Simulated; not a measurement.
Property card for two-dimensional Nb₂OSe₂

Nb$_{2}$OSe$_{2}$:
```
CELL_PARAMETERS angstrom
      4.13364     0.00000     0.00000
      0.00000     4.13364     0.00000
      0.00000     0.00000    33.00000
ATOMIC_POSITIONS crystal
  O  0.00000 0.00000 0.50000
  Nb 0.50000 0.00000 0.50000
  Nb 0.00000 0.50000 0.50000
  Se 0.50000 0.50000 0.55453
  Se 0.50000 0.50000 0.44547
```
Free-standing layer in the xy plane with vacuum along z and no interaction between images.

Method: PBE in a plane-wave PAW code. Lattice and atoms are relaxed at this level; other levels are named.

Structure:

In-plane lattice: a = 4.134 Å
Distance between the outermost nuclei: 3.60 Å

Electronic structure:

- Electronic character = metallic
- Work function = 4.76 eV
- Gap with spin–orbit coupling = none

Phonons:

* **Highest zone-centre frequency**: 557 cm^-1
* **Dynamical stability at Γ**: unstable, down to 108i cm⁻¹

Space group P4/mmm (V2Se2O-type). The layer was typed in or built on a layer type; whether it exists free-standing was not checked. The PBE relaxation kept the symmetry of its start. The workflow began spin-polarised and lost its moments. As this level gives no gap, phonon frequencies hold no LO–TO term and depend on the k-mesh and smearing (Fermi–Dirac, 0.1 eV here). Scalar-relativistic: spin–orbit coupling is off unless named, which matters more the heavier the elements.

Potentials: the later of the program's two PAW sets.
